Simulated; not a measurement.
LiCuP4Ru2O14, one structure, two calculations

Cell: a computed structure from the Materials Project (it need not be an observed phase).

```yaml
crystal:
  lattice:
    - [4.90932, 0.00000, 0.00000]
    - [-2.08192, 6.48946, 0.00000]
    - [-0.26299, -0.47369, 8.38784]
  atoms:
    - { symbol: Li, position: [0.42899, 0.53287, 0.06161] }
    - { symbol: Cu, position: [0.00920, 0.99957, 0.50772] }
    - { symbol: P, position: [0.38517, 0.75904, 0.80271] }
    - { symbol: P, position: [0.60436, 0.23878, 0.19878] }
    - { symbol: P, position: [0.03206, 0.65796, 0.27218] }
    - { symbol: P, position: [0.96301, 0.34439, 0.72968] }
    - { symbol: Ru, position: [0.49873, 0.49889, 0.50029] }
    - { symbol: Ru, position: [0.99580, 0.00044, 0.99872] }
    - { symbol: O, position: [0.14117, 0.83187, 0.16242] }
    - { symbol: O, position: [0.85002, 0.16550, 0.83432] }
    - { symbol: O, position: [0.47862, 0.75787, 0.63117] }
    - { symbol: O, position: [0.51475, 0.23722, 0.37157] }
    - { symbol: O, position: [0.19719, 0.52125, 0.84086] }
    - { symbol: O, position: [0.78879, 0.48117, 0.16671] }
    - { symbol: O, position: [0.19540, 0.89873, 0.81981] }
    - { symbol: O, position: [0.79457, 0.10162, 0.17736] }
    - { symbol: O, position: [0.27141, 0.56387, 0.30930] }
    - { symbol: O, position: [0.73344, 0.43922, 0.68126] }
    - { symbol: O, position: [0.61647, 0.77862, 0.93737] }
    - { symbol: O, position: [0.36797, 0.22594, 0.06879] }
    - { symbol: O, position: [0.13124, 0.28702, 0.58672] }
    - { symbol: O, position: [0.87665, 0.71520, 0.41876] }
```

Atom numbers follow the list; atoms alike are taken as one site, whose name carries the number of the first.

First run. All values are calculated (DFT, PBE, plane waves and PAW, scalar-relativistic, collinear spin, 420 eV cutoff, Γ-centred 5×4×3 k-points, Fermi–Dirac smearing 0.02 eV), not measured. Start moments as typed (μB): 1 on each Ru, none on the rest.

```tsv
site	atom	V_zz (10²¹ V/m²)	η	m (μB)
Cu	2	-3.10	0.52	0.06
P3	3	6.55	0.29	0.00
P5	5	4.93	0.50	0.00
Ru7	7	-16.41	0.29	0.54
Ru8	8	-15.88	0.09	0.62
O9	9	10.70	0.18	0.00
O10	10	10.98	0.25	0.01
O11	11	9.93	0.53	0.01
O12	12	9.76	0.58	0.02
O15	15	10.49	0.21	0.03
O16	16	10.54	0.15	0.03
O17	17	10.39	0.41	0.02
O18	18	11.37	0.12	0.03
O21	21	-10.64	0.64	0.02
```

Second run. The same atoms and settings, except that the mesh is 7×5×4 and the Fermi–Dirac smearing is 0.05 eV.

**Question.** What does the second run give?

**Answer.** 

```json
{"site": "Cu", "atom": "2", "V_zz": "-2.99", "η": "0.47", "change of V_zz": "+0.11", "m (μB)": "0.06"}
{"site": "P3", "atom": "3", "V_zz": "6.53", "η": "0.29", "change of V_zz": "-0.02", "m (μB)": "0.00"}
{"site": "P5", "atom": "5", "V_zz": "4.92", "η": "0.49", "change of V_zz": "-0.01", "m (μB)": "0.00"}
{"site": "Ru7", "atom": "7", "V_zz": "-13.13", "η": "0.34", "change of V_zz": "+3.28", "m (μB)": "0.53"}
{"site": "Ru8", "atom": "8", "V_zz": "-13.68", "η": "0.16", "change of V_zz": "+2.20", "m (μB)": "0.62"}
{"site": "O9", "atom": "9", "V_zz": "10.68", "η": "0.17", "change of V_zz": "-0.02", "m (μB)": "0.01"}
{"site": "O10", "atom": "10", "V_zz": "10.94", "η": "0.23", "change of V_zz": "-0.04", "m (μB)": "0.01"}
{"site": "O11", "atom": "11", "V_zz": "9.89", "η": "0.51", "change of V_zz": "-0.04", "m (μB)": "0.02"}
{"site": "O12", "atom": "12", "V_zz": "9.73", "η": "0.57", "change of V_zz": "-0.03", "m (μB)": "0.02"}
{"site": "O15", "atom": "15", "V_zz": "10.50", "η": "0.23", "change of V_zz": "+0.01", "m (μB)": "0.03"}
{"site": "O16", "atom": "16", "V_zz": "10.55", "η": "0.17", "change of V_zz": "+0.01", "m (μB)": "0.03"}
{"site": "O17", "atom": "17", "V_zz": "10.43", "η": "0.43", "change of V_zz": "+0.04", "m (μB)": "0.02"}
{"site": "O18", "atom": "18", "V_zz": "11.38", "η": "0.15", "change of V_zz": "+0.01", "m (μB)": "0.03"}
{"site": "O21", "atom": "21", "V_zz": "-10.71", "η": "0.64", "change of V_zz": "-0.07", "m (μB)": "0.02"}
```

The largest change of V_zz is on Ru7, from -16.41 to -13.13. In per cent, |V_zz| changes by -4 on Cu, 0 on P, -20 to -14 on Ru, 0 to +1 on O (all sites that start above 2). The table leaves out 8 of the 22 sites, with |V_zz| up to 12.73; their tensors move by 0.07 at most along any direction. The statements above cover all sites.

Without spin–orbit coupling (the program notes it for Ru) the gradients can shift by some per cent, and by up to a factor of two, as the program warns. Semilocal functionals can leave a metal where correlation in the d or f shell opens a gap in the real compound, and that would change the values at and beside Cu and Ru. With these PAW files V_zz is typically within 2 to 3 % of all-electron values, but misses above 10 % occur on Li, Ru. All moments are parallel here, as the start or the cell imposes; many such compounds order antiparallel, where fields and spin densities carried over to other atoms largely cancel. The magnetic order is the one that the run reached from its start moments, not necessarily the measured one (the real compound may not order at all).
For the first run: The largest force is 0.3 eV/Å, so the atoms aren't at the calculated equilibrium and relaxing them would move these values.

Time and hardware: of two timed runs behind this (inputs of 22 atoms), the shorter took 14 min of wall time and the longer 32 min, on 2 threads of Arm Neoverse N1. Launch command: `dft run input.yaml --threads 2 --pin off --max-ram 5120MiB --backend cpu --events-out ev --progress --plain --runs-dir out`. The hosts were shared, so the times are rough. The program was a development build.
